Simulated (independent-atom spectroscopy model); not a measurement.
**Ion backscattering of Yb₅Pb₃**

Material: Yb₅Pb₃, density 9.463 g/cm³ (from a cell in the Crystallography Open Database). Simulated ion backscattering from a thin film (Rutherford cross sections with L'Ecuyer screening, mean atomic weights, no energy loss or resonances); ideal resolution, and atoms about as light as the ion give no peak.

Conditions: 2 MeV ⁷Li ions, scattering angle 160°.

| energy (keV) | assignment | relative intensity | kinematic factor | cross section (b/sr) |
| --- | --- | --- | --- | --- |
| 1709 | Yb | 100.0 | 0.8544 | 14.8 |
| 1754 | Pb | 82.0 | 0.8769 | 20.2 |
